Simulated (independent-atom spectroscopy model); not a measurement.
# X-ray reflectivity of Ru / InP

Simulated: specular X-ray reflectivity by Parratt recursion with Névot-Croce roughness and Henke factors; no beam divergence or background; θ is the grazing angle of incidence, not 2θ. Photon energy 10000 eV; layers from the top.

```
layer  density (g/cm³)  thickness (nm)  roughness of its top (nm)
   Ru            10.88            1.97                       0.54
  InP             4.81       substrate                       0.66
```

```
θ (°)  log₁₀ R
  0.1    -0.02
 0.15    -0.03
  0.2    -0.06
 0.25    -0.35
  0.3    -0.79
 0.35    -1.05
  0.4    -1.26
 0.45    -1.43
  0.5    -1.59
 0.55    -1.73
  0.6    -1.87
 0.65    -2.01
  0.7    -2.15
 0.75    -2.28
  0.8    -2.41
 0.85    -2.55
  0.9    -2.69
 0.95    -2.82
    1    -2.97
 1.05    -3.11
  1.1    -3.26
 1.15    -3.41
  1.2    -3.57
 1.25    -3.73
  1.3    -3.90
 1.35    -4.06
  1.4    -4.24
 1.45    -4.41
  1.5    -4.59
 1.55    -4.76
  1.6    -4.94
 1.65    -5.10
  1.7    -5.26
 1.75    -5.40
  1.8    -5.52
 1.85    -5.63
  1.9    -5.73
 1.95    -5.82
    2    -5.91
 2.05    -6.00
```

The reflectivity stays below one half from 0.25° on. Away from its ends the grid shows no minima deeper than 0.02 in log₁₀ R, and log₁₀ R is -6.0 at 2.05°.
